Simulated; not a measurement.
Here is the system:

AgI:
```
AgI
1.0
    0.00000     3.17402     3.17402
    3.17402     0.00000     3.17402
    3.17402     3.17402     0.00000
Ag I
1 1
Direct
  0.75000   0.75000   0.75000
  0.00000   0.00000   0.00000
```

This is the LDA-relaxed structure.

Q: All from LDA in a plane-wave PAW code, unless another level is named. Give the static dielectric constant ε0 (ions relaxed, cell fixed).

A: 7.26.

Q: Next, the electronic dielectric constant ε∞ (DFPT)?

A: 5.93.

Q: Next, the Born charges (a third of the trace)?

A: Ag +1.18, I -1.18 e.

Space group F-43m (zinc blende). The cell was relaxed with LDA under the symmetry of its start; phonons on a q-mesh show no instability. The run is not spin-polarised. Scalar-relativistic: spin–orbit coupling is off unless named, which matters more the heavier the elements.

Potentials: the later of the program's two PAW sets.
